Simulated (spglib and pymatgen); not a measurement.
ZnS in P3m1

```cif
data_S20Zn20
_chemical_formula_sum 'Zn20 S20'
_space_group_name_H-M_alt 'P3m1'
_space_group_IT_number 156
_space_group_name_Hall 'P 3 -2"'
_cell_length_a 3.80709
_cell_length_b 3.80709
_cell_length_c 62.29609
_cell_angle_alpha 90.000
_cell_angle_beta 90.000
_cell_angle_gamma 120.000
loop_
_atom_site_label
_atom_site_type_symbol
_atom_site_symmetry_multiplicity
_atom_site_Wyckoff_symbol
_atom_site_fract_x
_atom_site_fract_y
_atom_site_fract_z
_atom_site_occupancy
Zn1 Zn 1 a 0.00000 0.00000 0.45000 1
Zn2 Zn 1 c 0.66667 0.33333 0.70000 1
Zn3 Zn 1 c 0.66667 0.33333 0.20000 1
Zn4 Zn 1 b 0.33333 0.66667 0.15000 1
Zn5 Zn 1 a 0.00000 0.00000 0.90000 1
Zn6 Zn 1 c 0.66667 0.33333 0.95000 1
Zn7 Zn 1 b 0.33333 0.66667 0.55000 1
Zn8 Zn 1 b 0.33333 0.66667 0.80000 1
Zn9 Zn 1 a 0.00000 0.00000 0.75000 1
Zn10 Zn 1 a 0.00000 0.00000 0.10000 1
Zn11 Zn 1 b 0.33333 0.66667 0.65000 1
Zn12 Zn 1 c 0.66667 0.33333 0.40000 1
Zn13 Zn 1 a 0.00000 0.00000 0.60000 1
Zn14 Zn 1 b 0.33333 0.66667 0.00000 1
Zn15 Zn 1 c 0.66667 0.33333 0.05000 1
Zn16 Zn 1 c 0.66667 0.33333 0.30000 1
Zn17 Zn 1 b 0.33333 0.66667 0.35000 1
Zn18 Zn 1 a 0.00000 0.00000 0.25000 1
Zn19 Zn 1 c 0.66667 0.33333 0.85000 1
Zn20 Zn 1 c 0.66667 0.33333 0.50000 1
S1 S 1 c 0.66667 0.33333 0.33750 1
S2 S 1 c 0.66667 0.33333 0.88740 1
S3 S 1 b 0.33333 0.66667 0.58740 1
S4 S 1 a 0.00000 0.00000 0.13750 1
S5 S 1 c 0.66667 0.33333 0.73750 1
S6 S 1 c 0.66667 0.33333 0.08750 1
S7 S 1 b 0.33333 0.66667 0.03750 1
S8 S 1 a 0.00000 0.00000 0.28750 1
S9 S 1 a 0.00000 0.00000 0.78750 1
S10 S 1 c 0.66667 0.33333 0.98750 1
S11 S 1 a 0.00000 0.00000 0.63750 1
S12 S 1 c 0.66667 0.33333 0.23740 1
S13 S 1 a 0.00000 0.00000 0.93750 1
S14 S 1 b 0.33333 0.66667 0.38750 1
S15 S 1 a 0.00000 0.00000 0.48750 1
S16 S 1 c 0.66667 0.33333 0.43750 1
S17 S 1 b 0.33333 0.66667 0.18750 1
S18 S 1 b 0.33333 0.66667 0.83750 1
S19 S 1 c 0.66667 0.33333 0.53750 1
S20 S 1 b 0.33333 0.66667 0.68750 1
```

Question: Decompose the zone-centre vibrations into irreducible representations and say which are IR or Raman active.

Answer: Point group 3m, 40 atoms in the primitive cell, 120 modes. Γ = 40A1 + 40E. Acoustic: A1 + E. IR active: 39A1 + 39E. Raman active: 39A1 + 39E. Silent: none. (Labels as in phonopy's character tables, standard setting.)

Coordinates from mp-557009 of the Materials Project (computed, not measured). Analysis: spglib and pymatgen, 0.01 Å.
